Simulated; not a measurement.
MgSe (rock salt, Fm-3m) at seven volumes, HSE06 (plane waves, PAW), scaled uniformly. One row is withheld.

```json
[
 {"V (Å³/atom)": "18.571", "P (GPa)": "?"},
 {"V (Å³/atom)": "19.183", "P (GPa)": "4.65"},
 {"V (Å³/atom)": "19.796", "P (GPa)": "2.15"},
 {"V (Å³/atom)": "20.408", "P (GPa)": "0.00"},
 {"V (Å³/atom)": "21.020", "P (GPa)": "-1.85"},
 {"V (Å³/atom)": "21.632", "P (GPa)": "-3.43"},
 {"V (Å³/atom)": "22.245", "P (GPa)": "-4.79"}
]
```

**Question.** Fit the shown pressures and predict the withheld one.

**Answer.** P = (3/2)B₀(x^(7/2) − x^(5/2))[1 + (3/4)(B′ − 4)(x − 1)] with x = (V₀/V)^(2/3). Least squares on the six rows gives V₀ = 20.407 Å³/atom, B₀ = 66.3 GPa, B′ = 4.08. At V = 18.571, x = 1.0649 and P = 7.58 GPa. The run itself gave 7.57 GPa.

The cell was relaxed with HSE06 under the symmetry of its start.

Potentials: the later of the program's two PAW sets.
